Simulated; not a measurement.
The relaxed structure here is a generated cell of TaN: the first start was made by placing the elements on the sites of a structure type, and the end was not matched to a known phase here, so it may be hypothetical. Known forms of TaN include space group No. 225.

A relaxed structure of TaN. Method: r2SCAN (plane waves to 500 eV, PAW, scalar-relativistic).

```
CELL_PARAMETERS angstrom
      3.04909     0.00000     0.00000
      0.00000     4.32280     0.00000
      0.00000     0.00000     3.22882
ATOMIC_POSITIONS crystal
  Ta 0.00000 0.00000 0.19569
  Ta 0.50000 0.50000 0.80431
  N  0.00000 0.50000 0.30187
  N  0.50000 0.00000 0.69813
```

Question: Find the space group and the Wyckoff positions (tolerance 0.01 Å).

Answer: Space group Pmmn, origin choice 1 (No. 59); a = 3.0491 Å, b = 4.3228 Å, c = 3.2288 Å, α = β = γ = 90.00°

| atom | site | symmetry | x | y | z |
|---|---|---|---|---|---|
| Ta | 2a | mm2 | 0.0000 | 0.0000 | 0.1957 |
| N | 2b | mm2 | 0.0000 | 0.5000 | 0.3019 |

Question: Give the shortest distances between elements (the closest pairs, up to four, under 3.6 Å).

Answer: N–Ta 2.19 Å; Ta–Ta 2.93 Å; N–N 2.94 Å.

```json
{
  "volume_per_atom": "10.64 Å³",
  "density": "15.21 g/cm³",
  "band_gap": "zero (metallic)",
  "Density of states at the Fermi level": "about 0.37 states/eV/atom (0.05 eV Fermi–Dirac broadening, 15×11×14 k-mesh)"
}
```

No spin polarisation in the result.

The run could not lose the symmetry of its start, so the end can be a saddle point.
